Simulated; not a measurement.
## How far is this Ti3Ge8Mo from the hull?

The calculation used DFT PBE, scalar-relativistic, plane waves, PAW. Settings: cutoff 420 eV, Γ-centred meshes spaced at most about 0.3 Å⁻¹, and about 0.25 Å⁻¹ or finer for metals (2π included), Gaussian smearing. No spin polarisation.

Formation energies are uncorrected and refer to the elements' standard structures at the same level.

These are static total energies at zero pressure.

The competitors are the elements and 11 reference phases of this chemical system (from databases or known types, among them Ge2Mo, Ge3Mo5, GeMo3, Ti5Ge3, Ti5Ge4, Ti6Ge5, TiGe, TiGe2), relaxed at the same level; other known phases may be missing.

The candidate was reached from: Ti/Mo ordered on a cell of Ge2Mo.

```xyz
12
Lattice="3.3482 0.0000 0.0000 0.0000 3.3482 0.0000 0.0000 0.0000 17.2118" Properties=species:S:1:pos:R:3 pbc="T T T"
Ti    0.0000    0.0000    0.0000
Ti    1.6741    1.6741    4.3671
Ti    1.6741    1.6741   12.8447
Ge    0.0000    0.0000    5.7662
Ge    1.6741    1.6741    9.9649
Ge    0.0000    0.0000   14.2895
Ge    1.6741    1.6741    1.4154
Ge    0.0000    0.0000    2.9223
Ge    1.6741    1.6741    7.2469
Ge    0.0000    0.0000   11.4456
Ge    1.6741    1.6741   15.7964
Mo    0.0000    0.0000    8.6059
```

Task: Where does it stand against these competitors?

Result: Not stable. Its formation energy is -0.239 eV/atom. The lowest competing mixture at this composition is this:

| phase | space group | source | share of atoms | ΔE_f (eV/atom) |
| --- | --- | --- | --- | --- |
| Ge2Mo | Pnma (No. 62) | Materials Project | 0.2500 | -0.162 |
| TiGe2 | Fddd (No. 70) | COD | 0.7500 | -0.424 |

The mixture lies at -0.358 eV/atom, and the candidate lies 119 meV/atom above it (120 meV/atom from unrounded values). The candidate matches no cell in the subsets of the Crystallography Open Database and the Materials Project at hand. It is metastable at best. Whether it is a true minimum wasn't tested by phonons.
